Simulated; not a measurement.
Mg$_{2}$TeS:
```xyz
4
Lattice="2.1282 1.2287 7.0226 -2.1282 1.2287 7.0226 0.0000 -2.4574 7.0226" Properties=species:S:1:pos:R:3 pbc="T T T"
Mg     0.0000     0.0000    20.8685
Mg     0.0000     0.0000    10.7549
Te     0.0000     0.0000     2.5799
S      0.0000     0.0000    13.1986
```

Relaxed with PBEsol. Special points in fractions of this cell's reciprocal vectors: Γ (0.000, 0.000, 0.000); T (0.500, 0.500, 0.500); H2 (0.813, 0.187, 0.500); H0 (0.500, -0.187, 0.187); L (0.500, 0.000, 0.000); S0 (0.344, -0.344, 0.000); S2 (0.656, 0.000, 0.344); F (0.500, 0.000, 0.500).

### Question
List the band energies nearest the valence-band maximum at these points for PBEsol in a plane-wave PAW code.

### Answer
In eV from the valence-band maximum; about four levels below and three above (degenerate sets whole), none deeper than 8.9 eV; points with the same levels are listed once.

| k | below | above |
|---|---|---|
| Γ | -2.00 -2.00 -1.02 0.00 0.00 | 1.40 3.71 5.48 5.48 |
| T | -1.99 -1.99 -0.04 -0.04 | 2.63 3.96 4.90 |
| H2 | -3.15 -2.37 -1.95 -1.47 | 3.30 3.58 4.72 |
| L | -2.72 -2.42 -2.04 -0.88 | 3.06 3.64 4.58 |
| S0 | -3.23 -2.39 -1.97 -1.49 | 3.22 3.94 4.58 |
| F | -2.48 -2.17 -1.21 -0.75 | 2.11 3.07 3.56 |

Space group R3m. The workflow started from a Materials Project entry (that database holds measured and hypothetical structures alike); the Crystallography Open Database copy checked does not list it. Whether it is the stable phase at ambient conditions was not checked. Symmetry was held in the PBEsol relaxation; its stability against distortions is not shown here. Spin–orbit coupling is left out wherever it is not named.

Potentials: the later of the program's two PAW sets.
